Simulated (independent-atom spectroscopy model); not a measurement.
Simulated: angle-resolved photoelectron peak ratio of a uniform film on a substrate, with effective attenuation lengths from TPP-2M inelastic mean free paths (nominal band gaps) corrected for elastic scattering by the single-scattering albedo, Dirac-Hartree-Slater cross sections, magic-angle geometry in the dipole approximation. Angles are from the surface normal. Film Pt (20.67 g/cm³) on SiC (3.21 g/cm³), photon energy 1486.7 eV, peaks Pt 4d5/2 (film) and C 1s (substrate).

Attenuation lengths: 1.02 nm for the film peak in the film, 1.04 nm for the substrate peak in the film and 2.32 nm in the substrate.

Question: The model is R = R∞·[1 − exp(−d/(L_f cos θ))]/exp(−d/(L_s cos θ)), with L_f and L_s the lengths of the film and substrate peaks in the film, and R∞ = 6.664 the ratio of the two bulk signals. How thick is the film?

```csv
emission angle (°),film/substrate ratio
0,91.9
10,96.1
20,110
30,143
40,217
45,293
```

Answer: d = 2.8 nm. At normal emission 1 − exp(−d/L_f) = 0.936 and exp(−d/L_s) = 0.0678, which gives R ≈ 91.9.
